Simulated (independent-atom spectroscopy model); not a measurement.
Calculated for a thin film: kinematic factor at the mean atomic weight, Rutherford cross section in the laboratory frame with L'Ecuyer screening, area = atoms × cross section. Energy loss, isotope splitting and nuclear resonances are left out, resolution is ideal, and atoms about as light as the ion give no peak. Conditions: 2 MeV ⁴He ions, scattering angle 160°.

Question: Which composition gives this spectrum?

```
energy (keV)  relative intensity
        1208                 3.2
        1356                17.4
        1857               100.0
```

In this model the signal per atom, relative to the largest, is 0.0322 for the peak at 1208, 0.0579 for the peak at 1356, 1.00 for the peak at 1857.

A. Ca₂BiP₂
B. Ca₃BiP
C. Ca₂Bi₂P
D. Ca₂BiP

Answer: B. Assignments: 1208 P, 1356 Ca, 1857 Bi. Intensity over signal per atom gives P 3.2/0.0322 ≈ 100, Ca 17.4/0.0579 ≈ 300, Bi 100.0/1.00 ≈ 100, in the ratio 1 : 3 : 1.
